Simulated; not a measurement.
Ca₂BeN₂:
```cif
data_Be2Ca4N4
_chemical_formula_sum 'Ca4 Be2 N4'
_space_group_name_H-M_alt 'I4/mmm'
_space_group_IT_number 139
_space_group_name_Hall '-I 4 2'
_cell_length_a 3.56189
_cell_length_b 3.56189
_cell_length_c 11.54624
_cell_angle_alpha 90.000
_cell_angle_beta 90.000
_cell_angle_gamma 90.000
loop_
_atom_site_label
_atom_site_type_symbol
_atom_site_symmetry_multiplicity
_atom_site_Wyckoff_symbol
_atom_site_fract_x
_atom_site_fract_y
_atom_site_fract_z
_atom_site_occupancy
Ca1 Ca 4 e 0.00000 0.00000 0.34446 1
Be1 Be 2 a 0.00000 0.00000 0.00000 1
N1 N 4 e 0.00000 0.00000 0.13367 1
```
(The calculation used a cell of 5 atoms; values per cell refer to that cell.)

Relaxed at zero pressure with PBE in a plane-wave PAW code.

The volume is raised by 9 % and shape and atoms relax at that volume. What pressure results, and how do the axes share the change?

-6.1 GPa; a 3.4 %, b 3.4 %, c 1.9 %; the energy rises by 27 meV/atom.

The gap sampled on the k-mesh is 1.03 eV before. And after?

0.89 eV.

Give the new structure.


Space group I4/mmm (No. 139); a = b = 3.683 Å, c = 11.770 Å, α = β = γ = 90.00°

```tsv
atom	site	symmetry	x	y	z
Ca	4e	4mm	0.0000	0.0000	0.3425
Be	2a	4/mmm	0.0000	0.0000	0.0000
N	4e	4mm	0.0000	0.0000	0.1330
```

The phase is kept; no other phase was compared at this pressure.

The start of the workflow was typed in or built on a structure type; neither database checked (COD, Materials Project) lists it. Its standing as an ambient phase is unchecked. The cell was relaxed with PBE under the symmetry of its start; its stability against distortions is not shown here.

Potentials: the earlier of the program's two PAW sets.
